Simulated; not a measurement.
## RaSn (CsCl-type structure)

Method: r²SCAN, scalar-relativistic; no spin polarisation; PAW, 600 eV, 8×8×8 k-mesh, Gaussian smearing of 0.05 eV. The datasets are the program's generated set soft_2.

```yaml
crystal:
  lattice:
    - [4.36747, 0.00000, 0.00000]
    - [0.00000, 4.36747, 0.00000]
    - [0.00000, 0.00000, 4.36747]
  atoms:
    - { symbol: Ra, position: [0.00000, 0.00000, 0.00000] }
    - { symbol: Sn, position: [0.50000, 0.50000, 0.50000] }
```

The cell came from substitution into a structure type; no database entry of this phase was matched, which doesn't show that none exists.

The cell has space group Pm-3m (read at 0.01 Å). In it the stress is 0.00, 0.00, 0.00, 0.00, 0.00, 0.00 GPa and the largest force component 0.000 eV/Å. Each change below starts from this cell, without further relaxation. Stress is in GPa, positive in compression, in the order xx, yy, zz, yz, xz, xy; energies are counted from the cell above and are free energies with the smearing's entropy, which match forces and stress in a metal.

One atom was moved along a Cartesian axis, and these forces appeared. Which atom, and about how far?
```
atom  Fx (eV/Å)      Fy     Fz
 Ra1      0.000   0.039  0.000
 Sn2      0.000  -0.040  0.000
```

Atom 2 (Sn) is moved by 0.02 Å along y; the energy changes by 0.4 meV per cell. Moving the other atom the opposite way is the same thing.

What stress follows from an engineering strain of -1 % in xz, atoms carried along?

0.00, 0.00, 0.00, 0.00, 0.24, 0.00 GPa; the energy changes by 0.6 meV per cell.
The change of the stress over the strain gives a clamped-atom stiffness of about 24 GPa for this component.

All atoms and the cell are disturbed at random:
```xyz
2
Lattice="4.2784 0.0395 -0.0206 0.0395 4.3597 0.0116 -0.0206 0.0116 4.3857" Properties=species:S:1:pos:R:3 pbc="T T T"
Ra   -0.0063   -0.0140    0.0680
Sn    2.1549    2.2194    2.1204
```
Give the energy change, the stress and the forces.

25.5 meV per cell; stress 0.59, 0.63, 0.67, -0.20, 0.23, -0.48 GPa.
```
atom  Fx (eV/Å)      Fy      Fz
 Ra1      0.011   0.068  -0.290
 Sn2     -0.011  -0.068   0.290
```

For elements this heavy, spin–orbit coupling would shift levels and gaps; it isn't included here.

Time and hardware: 4 timed runs behind this (r2SCAN single point; inputs of 2 atoms) took 60 s to 3.2 min of wall time each, on 2 threads (processor not recorded). The program was a development build.
